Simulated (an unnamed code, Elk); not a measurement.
## Core holes on Rb in elemental Rb

```
CELL_PARAMETERS angstrom
5.67180 0.00000 0.00000
0.00000 5.67180 0.00000
0.00000 0.00000 5.67180
ATOMIC_POSITIONS crystal
Rb 0.00000 0.00000 0.00000
Rb 0.50000 0.50000 0.50000
```

The cell is held at a set volume and isn't relaxed, so it needn't be at zero pressure.

Level of theory: DFT with PBE, scalar-relativistic, in Elk 11.2.3 (with local patches); a Γ-centred 5×5×5 k mesh, Fermi–Dirac smearing of 0.082 eV, R·Kmax = 7, lmax = 8, sphere radii Rb 2.86 bohr, no spin polarisation. all-electron APW+lo with Dirac cores.

Elk's basis wasn't converged run by run.

Part or all of an electron is taken from a core state of atom 1 (Rb) and put into the lowest empty bands, so the cell stays neutral. The hole repeats at 5.7 Å and is shared by both spins, which makes its energy higher than that of a spin-polarised hole, most of all for deep s shells.

```
         hole  ground-state level below the Fermi level (eV)  ΔE per electron (eV)  level below the new Fermi level (eV)  valence charge drawn into the sphere (e)
0.50 in 3d5/2                                         100.32                     ?                                110.54                                     0.181
1.00 in 3d5/2                                         100.32                110.58                                120.97                                         ?
```

(1) What belongs in the row "1.00 in 3d5/2", column "valence charge drawn into the sphere (e)"?

(2) What belongs in the row "0.50 in 3d5/2", column "ΔE per electron (eV)"?

(3) Which two entries should agree by Slater's transition-state argument, and do they?

(4) What does the unnamed code give on PAW files with a hole dataset, in the same cell and mesh (cutoff 420 eV, files made under PBE, valence without spin)?

(5) Replace the atom by Sr (the equivalent core). How alike is the screening?

Answers

(1) 0.384.

(2) 105.40.

(3) The level at half a hole and the energy of the whole hole: 110.54 against 110.58 eV, a difference of -0.03 eV. The whole hole costs 10.3 eV more than the depth of the ground-state level.

(4) 3d 110.74 eV. For p, d and f shells these are weighted means of the spin–orbit lines, which lie above the line of higher j. The two programs treat the hole's spin and the core's relativity in different ways, so their absolute values needn't agree.

(5) The sphere gains 0.408 e over the ground state, against 0.384 e of valence charge with the whole hole.

Wall time with 2 atoms in the input: unnamed code, 3.4 s, on one thread of Arm Neoverse V2. The hosts were shared with other jobs. The unnamed code was a development build.
